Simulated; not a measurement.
According to DFT-PBEsol with PAW potentials, AlCr2C in the hexagonal phase (P6_3/mmc; Al on 2d, Cr on 4f, C on 2a) relaxes to a = 2.813 Å, c = 12.595 Å. Al has 12 nearest neighbours from 2.64 Å (anticuboctahedral); C has 6 nearest neighbours from 1.94 Å (octahedral). Against the elements it lies at -22 kJ/mol of atoms, with no fitted shifts.

Electronic character: metallic (no gap).

The bulk modulus is 201 GPa. The relaxed-ion elastic constants in GPa are C11 = 388, C12 = 88.0, C13 = 119, C33 = 385, C44 = 144. The elastic constants imply a Debye temperature near 760 K. The highest mode at Γ lies at 698 cm⁻¹.

The cell was relaxed with PBEsol under the symmetry of its start; of distortions, only those at the zone centre were tested. No spin polarisation was allowed. As this level gives no gap, shear constants depend on the k-mesh and smearing (Fermi–Dirac, 0.1 eV here). As this level gives no gap, phonon frequencies hold no LO–TO term and depend on the k-mesh and smearing (Fermi–Dirac, 0.1 eV here). On the denser mesh and wider smearing of the elastic run this cell carries a stress of 0.4 GPa. The references are the lowest solids computed at this level, not always the standard phases.

Potentials: the earlier of the program's two PAW sets. The files were generated under PBE; for other functionals the program regenerates the frozen cores, and for LDA and PBEsol the local potential too.
